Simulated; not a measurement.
Suppose Ge3As4 takes space group P6_3/m (No. 176), with Ge on 6h; As on 2c and 6h. Recipe of this trial structure of Ge3As4: 3-, 4-connected net, the two elements on its two kinds of vertex.

Computed with an electronic-structure code, DFT PBE, scalar-relativistic, plane waves, PAW. Cutoff 420 eV, Γ-centred mesh, Gaussian smearing, no spin polarisation.

Formation energies are uncorrected and refer to the elements' standard structures at the same level.

Question: Which cell and coordinates does it relax to?

Answer:

Space group P6_3/m (No. 176). a = 10.481 Å, b = 10.481 Å, c = 4.091 Å, α = 90.00°, β = 90.00°, γ = 120.00°
```tsv
atom	site	symmetry	x	y	z
Ge	6h	m..	0.8165	0.2092	0.7500
As	2c	-6..	0.6667	0.3333	0.7500
As	6h	m..	0.5957	0.9522	0.7500
```

Around Ge lie 4 As at 2.49–2.53 Å; around As on a site of symmetry -6 lie 3 Ge at 2.49 Å; As on a site of symmetry m is surrounded by 3 Ge at 2.52–2.53 Å. Another local minimum with the same sites may exist.

Question: Where does its energy lie, and is it a metal?

Answer: The energy over the elements is +0.19 eV/atom and the gap on the 6×6×10 mesh of the 14-atom cell is 0 eV (a metal). A positive value: parting into the elements would lower its energy.

The last run used Gaussian smearing of 0.10 eV. The zero gap may come from the functional, which often closes small gaps. The reference form of As is held partly by dispersion forces, which this level lacks. A structure relaxed within its symmetry needn't be a true minimum.

Wall times with 14 atoms in the input, where recorded: PBE single point, 33 s; PBE cell relaxation (2 runs), 7 to 23 min each. They ran on one thread of Arm Neoverse V1. Launch command: `dft run input.yaml --threads 1 --pin off --max-ram 2560MiB --backend cpu --events-out ev --progress --plain --runs-dir out`. Each time covers all that its run computed. The hosts were shared, so the times are rough. The program was a development build.
